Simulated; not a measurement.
Question: SnSe (rock salt, Fm-3m) is relaxed with plane-wave PAW r²SCAN. What lattice parameters of the conventional cell result?

Answer: a = 6.015 Å.

Question: Is it a metal or does it have a gap at this level?

Answer: No gap at this level.

The first step of the workflow began from a Materials Project structure, measured or hypothetical; the Crystallography Open Database files this formula in space group No. 225, but the cells were not matched. It is not the phase usual at ambient conditions (space group No. 62). Symmetry was held in the r²SCAN relaxation; whether a distortion lowers the energy is not shown. Spin–orbit coupling is left out wherever it is not named.

Potentials: the later of the program's two PAW sets.
